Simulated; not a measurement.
CdTe (zinc blende, F-43m) at seven volumes, the unnamed program at the r²SCAN level (PAW), scaled uniformly. One row is withheld.

```
V (Å³/atom)  P (GPa)  gap on the k-mesh (eV)
-----------  -------  ----------------------
32.092          4.73                    1.47
33.150          2.88                    1.36
34.208          1.32                    1.26
35.266          0.00                    1.16
36.324             ?                       ?
37.382         -2.05                    0.97
38.440         -2.84                    0.89
```

Problem. Fit the shown pressures and predict the withheld one.

Solution. P = (3/2)B₀(x^(7/2) − x^(5/2))[1 + (3/4)(B′ − 4)(x − 1)] with x = (V₀/V)^(2/3). Least squares on the six rows gives V₀ = 35.268 Å³/atom, B₀ = 40.3 GPa, B′ = 4.64. At V = 36.324, x = 0.9805 and P = -1.11 GPa. The run itself gave -1.11 GPa.

Problem. Do the same for the gap.

Solution. A parabola in y = ln(V/V₀) gives E_g = 1.16 + (-3.2)y + (1)y² eV; at y = 0.0295 that is 1.06 eV. The run gave 1.06 eV.

The cell was relaxed with r²SCAN under the symmetry of its start; of distortions, only those at the zone centre were tested. Scalar-relativistic: spin–orbit coupling is off unless named, which matters more the heavier the elements.

Potentials: the earlier of the program's two PAW sets. The files were generated under PBE; for other functionals the program regenerates the frozen cores, and for LDA and PBEsol the local potential too.
